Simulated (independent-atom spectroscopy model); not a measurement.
Angle-resolved photoemission from 5.8 nm Hf on SiO₂

Simulated: angle-resolved photoelectron peak ratio of a uniform film on a substrate, with effective attenuation lengths from TPP-2M inelastic mean free paths (nominal band gaps) corrected for elastic scattering by the single-scattering albedo, Dirac-Hartree-Slater cross sections, magic-angle geometry in the dipole approximation. Angles are from the surface normal. Film Hf (11.84 g/cm³) on SiO₂ (2.2 g/cm³), photon energy 5414.7 eV, peaks Hf 3d5/2 (film) and Si 1s (substrate).

Attenuation lengths: 4.90 nm for the film peak in the film, 4.69 nm for the substrate peak in the film and 8.08 nm in the substrate.

The ratio is R = R∞·[1 − exp(−d/(L_f cos θ))]/exp(−d/(L_s cos θ)), with L_f and L_s the first two lengths and R∞ = 3.538 the ratio of the bulk signals, which holds the third.

```tsv
emission angle (°)	film/substrate ratio
0	8.45
10	8.68
20	9.44
30	11.0
40	14.0
45	16.5
50	20.4
55	26.6
```
